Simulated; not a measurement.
## Calculated quadrupolar parameters for CsPbBr₃

The cell is a diffraction structure from the COD, ions relaxed with PBE at fixed cell.

```
Cs Pb Br
1.0
     8.24400    0.00000    0.00000
     0.00000   11.73510    0.00000
     0.00000    0.00000    8.19820
Cs Pb Br
4 4 12
Direct
  0.56261 0.25000 0.01398
  0.93739 0.75000 0.51398
  0.06261 0.25000 0.48602
  0.43739 0.75000 0.98602
  0.00000 0.50000 0.00000
  0.50000 0.50000 0.50000
  0.50000 0.00000 0.50000
  0.00000 0.00000 0.00000
  0.30133 0.46024 0.19797
  0.19867 0.53976 0.69797
  0.80133 0.03976 0.30203
  0.69867 0.96024 0.80203
  0.69867 0.53976 0.80203
  0.80133 0.46024 0.30203
  0.19867 0.96024 0.69797
  0.30133 0.03976 0.19797
  0.00444 0.75000 0.07661
  0.49556 0.25000 0.57661
  0.50444 0.75000 0.42339
  0.99556 0.25000 0.92339
```

Sites (sets of like atoms) are named by element and the number of their first atom in this list.

Level of theory: DFT, r2SCAN, plane waves and PAW, scalar-relativistic, 500 eV cutoff, Γ-centred 4×3×4 k-points, Fermi–Dirac smearing 0.02 eV.

V_zz is the principal component of the electric field gradient with the largest magnitude, η = (V_xx − V_yy)/V_zz and C_Q = eQV_zz/h.

¹³³Cs: I = 7/2, Q = -3.430 mb; ⁷⁹Br: I = 3/2, Q = 308.7 mb. Nuclear quadrupole moments: year-2017 set (Pyykkö).

(1) What field gradients does the calculation give at each kind of site?

## Answers

(1) 

```csv
site,atoms (order as listed),first shell,"V_xx, V_yy, V_zz (10²¹ V/m²)",η,C_Q (MHz)
Cs,"1, 2, 3, 4",8 Br at 3.61–3.98 Å,"0.10, 2.27, -2.37",0.91,0.197
Pb,"5, 6, 7, 8",6 Br at 3.00–3.01 Å,"-0.19, -0.66, 0.85",0.55,–
Br9,"9, 10, 11, 12, 13, 14, …","2 Pb at 3.00–3.01 Å, angle 151°","-9.19, -9.34, 18.53",0.01,138
Br17,"17, 18, 19, 20","2 Pb at 3.00 Å, angle 156°","-8.51, -10.86, 19.37",0.12,145
```

At Br9 and Br17 V_zz runs parallel to the line that joins its two neighbours (within 2°) in each case.

Pb has no stable isotope with a ground-state quadrupole moment in the table, so no C_Q is given.

Spin–orbit coupling is left out, which by the program's warning shifts gradients at and beside heavy atoms such as Pb by some per cent, and by up to a factor of two.

The run took 4.6 min of wall time (9 min of CPU time) and 3.6 GiB at its peak, on 2 threads of Arm Neoverse N1 (aarch64; 8 cores open to the job, memory cap 5.0 GiB, no GPU), a shared host with a load of 0.8 a core.
